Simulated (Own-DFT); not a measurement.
GaAs (twinned zincblende, atoms displaced) (calculated)

Computed with Own-DFT development build. A calculation, not a measurement: plane-wave PBE density functional theory by an unreviewed code, no spin, of a simulated periodic cell, stress positive in tension, free energy of the whole cell less one offset for each atom, forces on such cells moved up to 12 meV/angstrom on a denser k mesh; offsets are fitted by least squares, one for each functional and potential file, so energies compare only between cells with the same atoms and settings and are not formation energies; the far tail of each file's local potential was reset to the Coulomb form; each entry is a single point on an unrelaxed cell, so the pressure reflects the starting lattice, mostly measured values (interpolated for alloys), from which strain is counted, and rises with the displacements; printed positions are rounded, which can move forces by about a meV/angstrom; the program, named Own-DFT, is a retired in-house code; no spin-orbit coupling; before rounding, a Quantum ESPRESSO 7.3.1 run of the same cell and cutoff gave forces within 1 meV/angstrom rms on each cell, which checks the program and not the settings.

```cif
# cell vector a (Å): 5.6533 -5.6533 0.0000
# cell vector b (Å): 0.0000 5.6533 -5.6533
# cell vector c (Å): 11.3066 11.3066 11.3066
data_GaAs
_symmetry_space_group_name_H-M 'P 1'
_symmetry_Int_Tables_number 1
_cell_length_a 7.9950
_cell_length_b 7.9950
_cell_length_c 19.5836
_cell_angle_alpha 90.000
_cell_angle_beta 90.000
_cell_angle_gamma 120.000
_cell_volume 1084.07
loop_
_atom_site_label
_atom_site_type_symbol
_atom_site_fract_x
_atom_site_fract_y
_atom_site_fract_z
_atom_site_occupancy
Ga1 Ga 0.99810 0.99976 0.43810 1
As1 As 0.99975 0.00315 0.06510 1
Ga2 Ga 0.16142 0.33252 0.10649 1
As2 As 0.16778 0.33511 0.22805 1
Ga3 Ga 0.33587 0.16461 0.27256 1
As3 As 0.33911 0.17130 0.39531 1
Ga4 Ga 0.00129 0.50376 0.43507 1
As4 As 0.01160 0.50776 0.06136 1
Ga5 Ga 0.16261 0.83101 0.10399 1
As5 As 0.16153 0.82998 0.22987 1
Ga6 Ga 0.34039 0.66868 0.26987 1
As6 As 0.33237 0.66769 0.39720 1
Ga7 Ga 0.50438 0.00041 0.43682 1
As7 As 0.50250 0.00333 0.06033 1
Ga8 Ga 0.66914 0.33245 0.10382 1
As8 As 0.67633 0.33901 0.23239 1
Ga9 Ga 0.83624 0.17393 0.27076 1
As9 As 0.82905 0.16856 0.39650 1
Ga10 Ga 0.49823 0.50078 0.43916 1
As10 As 0.50509 0.50038 0.06120 1
Ga11 Ga 0.66341 0.83490 0.10277 1
As11 As 0.66762 0.83248 0.22862 1
Ga12 Ga 0.82502 0.65787 0.27140 1
As12 As 0.82922 0.65970 0.39312 1
Ga13 Ga 0.00926 0.00286 0.93267 1
As13 As 0.00398 0.00463 0.56321 1
Ga14 Ga 0.82929 0.66442 0.60395 1
As14 As 0.83648 0.66994 0.72831 1
Ga15 Ga 0.66450 0.82969 0.76908 1
As15 As 0.66374 0.83794 0.89730 1
Ga16 Ga 0.00225 0.50853 0.93872 1
As16 As 0.99952 0.50148 0.56382 1
Ga17 Ga 0.82778 0.16610 0.60406 1
As17 As 0.82654 0.16783 0.72981 1
Ga18 Ga 0.66462 0.33349 0.77117 1
As18 As 0.66824 0.33914 0.89636 1
Ga19 Ga 0.49657 0.99728 0.93941 1
As19 As 0.50279 0.00070 0.56269 1
Ga20 Ga 0.33879 0.67308 0.60553 1
As20 As 0.33314 0.66820 0.72908 1
Ga21 Ga 0.16862 0.83603 0.76885 1
As21 As 0.16417 0.83010 0.89718 1
Ga22 Ga 0.49168 0.49251 0.93747 1
As22 As 0.50430 0.50612 0.56668 1
Ga23 Ga 0.33574 0.17270 0.60316 1
As23 As 0.33500 0.17104 0.73082 1
Ga24 Ga 0.16784 0.33725 0.77215 1
As24 As 0.16192 0.33233 0.89569 1
_calc_functional 'PBE'
_calc_potential_files 'PseudoDojo norm-conserving, scalar-relativistic, standard set'
_calc_wave_cutoff 42  # hartree
_calc_occupations 'Fermi-Dirac'
_calc_smearing_width 0.1  # eV
_calc_k_mesh '4 x 4 x 2 centred on Gamma'
_calc_free_energy_of_cell_above_offsets '-19.088'  # eV
_calc_pressure 3.6  # GPa
_calc_stress_xx -3.66  # GPa
_calc_stress_yy -3.69  # GPa
_calc_stress_zz -3.47  # GPa
_calc_stress_yz 0.21  # GPa
_calc_stress_xz -0.07  # GPa
_calc_stress_xy -0.1  # GPa
```

Force:
| element | x (eV/Å) | y (eV/Å) | z (eV/Å) |
| --- | --- | --- | --- |
| Ga | -0.12 | -0.346 | -0.151 |
| As | -0.487 | -0.552 | -0.366 |
| Ga | 0.263 | -0.682 | -0.497 |
| As | 0.584 | 0.162 | 0.443 |
| Ga | -0.364 | -0.178 | -0.375 |
| As | -0.12 | 0.365 | 0.56 |
| Ga | 0.217 | 0.338 | 0.515 |
| As | -0.363 | 0.361 | 0.669 |
| Ga | 0.527 | 0.271 | -0.328 |
| As | 0.228 | -0.158 | -0.014 |
| Ga | -0.224 | 0.448 | 0.173 |
| As | -0.09 | -0.469 | -0.283 |
| Ga | -0.262 | 0.443 | 0.147 |
| As | 0.204 | 0.701 | 0.663 |
| Ga | 0.439 | 0.12 | -0.15 |
| As | -1.449 | -0.421 | 0.07 |
| Ga | 0.226 | -0.441 | 0.607 |
| As | 0.354 | -0.664 | -0.189 |
| Ga | 0.194 | 0.026 | 0.017 |
| As | -0.115 | 0.57 | 0.464 |
| Ga | 0.14 | -0.17 | 0.201 |
| As | 0.18 | 0.065 | -0.386 |
| Ga | 0.36 | 0.18 | -0.899 |
| As | 0.454 | 0.845 | -0.091 |
| Ga | -0.141 | 1.076 | 0.764 |
| As | -0.265 | 0.124 | 0.253 |
| Ga | 0.723 | -0.123 | -0.364 |
| As | -0.076 | 0.021 | 0.263 |
| Ga | 0.447 | 0.465 | 0.041 |
| As | -0.104 | -0.818 | 0.158 |
| Ga | -0.422 | -0.376 | 0.472 |
| As | -0.05 | -0.333 | -0.274 |
| Ga | 0.581 | -0.083 | -0.064 |
| As | 0.316 | -0.532 | 0.01 |
| Ga | 0.268 | 0.237 | -0.172 |
| As | -0.134 | -0.249 | 0.336 |
| Ga | -0.226 | -0.163 | -0.852 |
| As | -0.392 | 0.285 | -0.197 |
| Ga | -0.447 | 0.148 | 0.174 |
| As | 0.005 | 0.015 | 0.107 |
| Ga | 0.255 | 0.293 | 0.223 |
| As | -0.031 | -0.642 | -0.798 |
| Ga | 0.219 | 0.052 | -0.611 |
| As | -0.77 | -0.253 | -0.241 |
| Ga | 0.301 | -0.005 | 0.472 |
| As | -0.413 | -0.138 | -0.182 |
| Ga | -0.488 | -0.044 | 0.011 |
| As | 0.068 | 0.23 | -0.33 |
